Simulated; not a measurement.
**Energy over volume and axial ratio for YSF (space group P4/nmm)**

YSF (space group P4/nmm)

```
YSF
1.0
    3.77700     0.00000     0.00000
    0.00000     3.77700     0.00000
    0.00000     0.00000     6.82061
Y S F
2 2 2
Direct
  0.00000   0.50000   0.22697
  0.50000   0.00000   0.77303
  0.00000   0.50000   0.64568
  0.50000   0.00000   0.35432
  0.00000   0.00000   0.00000
  0.50000   0.50000   0.00000
```

Grid over V/V₀ and (c/a)/(c/a)₀, subscript 0 meaning the relaxed cell; the conventional c axis lies along z; no internal relaxation.

Computed with r2SCAN (plane waves to 500 eV, PAW, scalar-relativistic). k mesh 9×9×5 (Γ-centred), Fermi-Dirac smearing 0.05 eV. E stands for the smeared free energy. Stress and pressure are positive under compression. As the atoms are clamped, bonds stretch with the cell, which overstates energies and stresses. This structure of YSF comes from the Materials Project and wasn't matched to a measured cell, so whether it has been observed is unchecked. YSF is run without spin polarisation. YSF was relaxed with its symmetry unable to fall. The zero of ΔE is the relaxed starting cell.

ΔE (meV/atom), with V/V₀ across and (c/a)/(c/a)₀ down:

```csv
(c/a)/(c/a)₀ \ V/V₀,0.960,0.973,0.987,1.000,1.013,1.027,1.040
0.880,73.9,66.8,62.1,59.6,59.3,61.0,64.5
0.920,36.7,30.6,26.9,25.4,26.1,28.6,33.0
0.960,16.0,10.4,7.1,6.1,7.2,10.1,14.9
1.000,10.0,4.3,1.1,0.0,1.0,3.9,8.7
1.040,17.0,10.9,7.2,5.7,6.3,8.9,13.2
1.080,35.5,28.6,24.2,22.0,21.9,23.8,27.5
1.120,64.4,56.5,51.1,47.9,46.9,47.8,50.6
```

σzz − σxx (GPa), with V/V₀ across and (c/a)/(c/a)₀ down:

| (c/a)/(c/a)₀ \ V/V₀ | 0.960 | 0.973 | 0.987 | 1.000 | 1.013 | 1.027 | 1.040 |
|---|---|---|---|---|---|---|---|
| 0.880 | 15.7 | 15.0 | 14.4 | 13.8 | 13.2 | 12.7 | 12.1 |
| 0.920 | 10.1 | 9.8 | 9.4 | 9.0 | 8.7 | 8.3 | 8.0 |
| 0.960 | 4.8 | 4.7 | 4.6 | 4.4 | 4.3 | 4.2 | 4.1 |
| 1.000 | -0.3 | -0.2 | -0.1 | 0.0 | 0.1 | 0.2 | 0.2 |
| 1.040 | -5.2 | -4.9 | -4.6 | -4.3 | -4.0 | -3.8 | -3.5 |
| 1.080 | -10.0 | -9.5 | -9.0 | -8.5 | -8.1 | -7.6 | -7.2 |
| 1.120 | -14.6 | -13.9 | -13.2 | -12.6 | -12.0 | -11.5 | -10.9 |

Summary:

| Item | Result |
|---|---|
| Modulus against c/a change at fixed volume, (3/4V)·∂²E/∂(ln c/a)² (fit, atoms clamped) | 55 GPa, an upper bound as the atoms could relax |
| Lowest place on the grid | V/V₀ = 1.000, (c/a)/(c/a)₀ = 1.000 (0.0 meV/atom) |
| Highest place on the grid | V/V₀ = 0.960, (c/a)/(c/a)₀ = 0.880 (73.9 meV/atom) |

(Under strain, the slope of the energy per volume gives the stress and its curvature an elastic modulus.)
